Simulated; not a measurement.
Consider the following.

Bi2Te3:
```xyz
5
Lattice="2.2242 1.2841 10.6478 -2.2242 1.2841 10.6478 0.0000 -2.5683 10.6478" Properties=species:S:1:pos:R:3 pbc="T T T"
Bi     0.0000     0.0000    19.2428
Bi     0.0000     0.0000    12.7006
Te     0.0000     0.0000    25.0693
Te     0.0000     0.0000     6.8741
Te     0.0000     0.0000     0.0000
```

This is the PBE-relaxed structure.

Q: All from PBE (plane waves, PAW), unless another level is named. Predict the formation energy from the elements (no fitted shifts).

A: -239 meV/atom.

Q: Give the band gap.

A: 0.50 eV (direct).

Q: Give the valence-band maximum.

A: at Γ.

Space group R-3m. The PBE relaxation kept the symmetry of its start. A crystal of weakly bound layers computed without a dispersion correction: the cell and the soft elastic constants depend strongly on that. The references are the lowest solids computed at this level, not always the standard phases. Scalar-relativistic: spin–orbit coupling is off unless named, which matters more the heavier the elements.

Potentials: the later of the program's two PAW sets.
